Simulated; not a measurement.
**BeSnP2 (ordering on wurtzite): G0W0 against its settings**

BeSnP2 as one 4-atom ordering (P3m1) on the wurtzite lattice, relaxed with r2SCAN; one-shot G0W0 without spin-orbit coupling. The calculation is spin-unpolarised, and the structure need not be a phase that has been made.

```cif
data_structure
_symmetry_space_group_name_H-M 'P3m1'
_symmetry_Int_Tables_number 156
_cell_length_a 3.8179
_cell_length_b 3.8179
_cell_length_c 6.3664
_cell_angle_alpha 90.000
_cell_angle_beta 90.000
_cell_angle_gamma 120.000
_cell_volume 80.36
loop_
_atom_site_label
_atom_site_type_symbol
_atom_site_symmetry_multiplicity
_atom_site_Wyckoff_symbol
_atom_site_fract_x
_atom_site_fract_y
_atom_site_fract_z
_atom_site_occupancy
Be1 Be 1 b 0.33333 0.66667 0.97839 1
Sn1 Sn 1 c 0.66667 0.33333 0.52483 1
P1 P 1 b 0.33333 0.66667 0.33530 1
P2 P 1 c 0.66667 0.33333 0.91148 1
```

Gaps are read over the mesh points alone. G0W0 values are finite-basis, finite-mesh values.
```json
{"start": "PBE", "potentials": "PAW", "frequency model": "contour deformation", "mesh": "6×6×2", "empty bands": "130", "screening cutoff (eV)": "80", "Kohn-Sham gap (eV)": "0.66", "G0W0 gap (eV)": "1.32", "rough cost": "2.7 core-minutes"}
{"start": "PBE", "potentials": "PAW", "frequency model": "contour deformation", "mesh": "6×6×2", "empty bands": "302", "screening cutoff (eV)": "140", "Kohn-Sham gap (eV)": "0.66", "G0W0 gap (eV)": "1.30", "rough cost": "12 core-minutes"}
{"start": "HSE06", "potentials": "PAW", "frequency model": "contour deformation", "mesh": "6×6×2", "empty bands": "302", "screening cutoff (eV)": "140", "Kohn-Sham gap (eV)": "1.43", "G0W0 gap (eV)": "1.67", "rough cost": "20 core-minutes"}
{"start": "LDA", "potentials": "PAW", "frequency model": "contour deformation", "mesh": "6×6×2", "empty bands": "302", "screening cutoff (eV)": "140", "Kohn-Sham gap (eV)": "0.49", "G0W0 gap (eV)": "1.20", "rough cost": "13 core-minutes"}
{"start": "r2SCAN", "potentials": "PAW", "frequency model": "contour deformation", "mesh": "6×6×2", "empty bands": "302", "screening cutoff (eV)": "140", "Kohn-Sham gap (eV)": "1.03", "G0W0 gap (eV)": "1.52", "rough cost": "14 core-minutes"}
{"start": "PBE", "potentials": "PAW", "frequency model": "Godby-Needs pole", "mesh": "6×6×2", "empty bands": "302", "screening cutoff (eV)": "140", "Kohn-Sham gap (eV)": "0.66", "G0W0 gap (eV)": "1.39", "rough cost": "14 core-minutes"}
{"start": "PBE", "potentials": "PAW", "frequency model": "contour deformation", "mesh": "6×6×4", "empty bands": "130", "screening cutoff (eV)": "80", "Kohn-Sham gap (eV)": "0.66", "G0W0 gap (eV)": "1.27", "rough cost": "8 core-minutes"}
```

G0W0 moves the gap on the mesh from 0.66 eV (PBE) to 1.30 eV (direct at Γ). Renormalisation factors Z lie between 0.71 and 0.77.

Raising bands and cutoff together moves the gap by -0.02 eV (80 to 140 eV); the last step is small, which bounds nothing strictly. Starting from HSE06 (1.43 eV against PBE's 0.66 eV) gives 1.67 eV, +0.37 eV from G0W0@PBE at the same screening cutoff. Starting from LDA (0.49 eV against PBE's 0.66 eV) gives 1.20 eV, -0.10 eV from G0W0@PBE at the same screening cutoff. Starting from r2SCAN (1.03 eV against PBE's 0.66 eV) gives 1.52 eV, +0.22 eV from G0W0@PBE at the same screening cutoff. The Godby-Needs plasmon pole differs from contour deformation by +0.09 eV. A 6×6×4 mesh in place of 6×6×2 changes the opening over PBE by -0.05 eV (the gap on the mesh by -0.05 eV). On these meshes the dielectric constant comes out too large, which adds an error that these runs don't bound. r2SCAN runs take a wave cutoff of 500 eV.

Hardware used for the timed runs behind this: 2 threads of Intel Xeon at 2.5 GHz (Skylake/Cascade Lake). The hosts were shared with other jobs. The program was a development build.
